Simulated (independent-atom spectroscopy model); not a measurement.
**Sc₃InB: calculated X-ray and electron spectroscopy data**

Density 4.562 g/cm³ (from a cell in the Crystallography Open Database); formula mass 261 g/mol; mass fractions Sc 51.8 %, In 44.1 %, B 4.1 %.

**Photon attenuation.** Mixture-rule values, computed from tabulated elemental coefficients (Elam et al. 2002): photoabsorption, coherent and incoherent scattering.

```
hν (keV)  μ/ρ (cm²/g)  half-value layer (mm)  photo (%)  coherent (%)  incoherent (%)
    1.72         1677               0.000906       99.7           0.3             0.0
      10        109.8                 0.0138       98.5           1.5             0.1
      15        36.19                 0.0420       96.8           2.9             0.3
      40        9.280                  0.164       95.8           2.8             1.4
      42        8.151                  0.186       95.4           3.0             1.6
    51.7        4.674                  0.325       93.5           3.8             2.7
   59.54        3.210                  0.473       91.6           4.3             4.0
      80        1.481                   1.03       85.8           5.7             8.6
   140.5       0.3962                   3.84       62.8           7.8            29.4
     511      0.08647                   17.6        7.9           3.0            89.0
```

**Photoelectron survey.** Simulated survey. Each area is atoms × Dirac-Hartree-Slater cross section × dipole angular factor (unpolarised light) × TPP-2M mean free path, with flat transmission and tabulated elemental binding energies, so there are no chemical shifts. The TPP-2M gap parameter is set to 0, which shortens the paths if the solid is an insulator. At this photon energy non-dipole terms are ignored and TPP-2M is extrapolated. Listed are full shells bound by more than 14 eV, with kinetic energy above 150 eV and area above 1 % of the strongest (a doublet is listed only if both partners pass the cuts on binding and kinetic energy, and then whole if its stronger partner passes 1 %); Auger lines and the 2s levels of N, O and F are left out, and shallow levels are bands in real solids.

Conditions: photon energy 5414.7 eV, 60° between source and analyser.

```
binding energy (eV)  assignment  relative intensity
               16.9    In 4d5/2                 1.2
               17.7    In 4d3/2                0.89
               28.3       Sc 3p                 1.8
               51.1       Sc 3s                 3.6
               73.5       In 4p                 7.5
              122.9       In 4s                 3.5
              398.7    Sc 2p3/2                 9.8
              403.6    Sc 2p1/2                 5.2
              443.9    In 3d5/2                 9.4
              451.4    In 3d3/2                 6.7
              498.0       Sc 2s                25.4
              665.3    In 3p3/2                25.6
              703.2    In 3p1/2                14.1
              827.2       In 3s                15.4
             3730.0    In 2p3/2                77.8
             3938.0    In 2p1/2                39.0
             4238.0       In 2s                23.8
             4492.0       Sc 1s               100.0
```

**X-ray fluorescence.** Calculated with the Sherman equation for a thick sample under monochromatic light: primary fluorescence only, ideal detector. Only a fixed set of main lines is modelled (Kα, Kβ; from Sc Lℓ, Lη, Lα, Lβ1-4,6,15, Lγ1-3; from Gd Mα and Mβ, which are rough), and Siegbahn partners within 80 eV are merged at their weighted mean. Lines under 1 keV or 0.3 % are left out.

Conditions: 17.479 keV photons, incidence 30°, take-off 60° from the surface.

```
energy (keV)  assignment  relative intensity  depth (μm)
       2.905       In Lℓ                0.97         3.9
       3.112       In Lη                0.36         4.6
       3.286    In Lα1,2                34.8         5.2
       3.487      In Lβ1                16.3         6.0
       3.559    In Lβ3,4                 8.9         6.3
       3.608      In Lβ6                0.32         6.5
       3.714   In Lβ2,15                 5.0         6.9
       3.922      In Lγ1                 1.1         3.6
       4.089    Sc Kα1,2               100.0         3.1
       4.160    In Lγ2,3                0.87         3.2
       4.460    Sc Kβ1,3                14.0         3.3
```

The depth is the 1/e sampling depth of each line in this geometry.

**Electron-excited X-ray lines.** Line intensities are computed for a thin foil, without absorption or detector efficiency. Only a fixed set of main lines is modelled (Kα, Kβ; from Sc Lℓ, Lη, Lα, Lβ1-4,6,15, Lγ1-3; from Gd Mα and Mβ, which are rough), and Siegbahn partners within 80 eV are merged at their weighted mean. Lines under 0.5 % are left out.

Conditions: 60 keV beam, spectrum up to 20 keV.

```csv
energy (keV),assignment,relative intensity
0.183,"B Kα1,2",12.1
0.348,Sc Lℓ,11.6
0.353,Sc Lη,5.7
0.396,"Sc Lα1,2",12.7
0.400,Sc Lβ1,6.4
0.468,"Sc Lβ3,4",3.5
2.905,In Lℓ,1.3
3.286,"In Lα1,2",33.8
3.487,In Lβ1,13.2
3.559,"In Lβ3,4",3.4
3.714,"In Lβ2,15",3.7
3.922,In Lγ1,1.5
4.089,"Sc Kα1,2",100.0
4.160,"In Lγ2,3",0.65
4.460,"Sc Kβ1,3",12.8
```
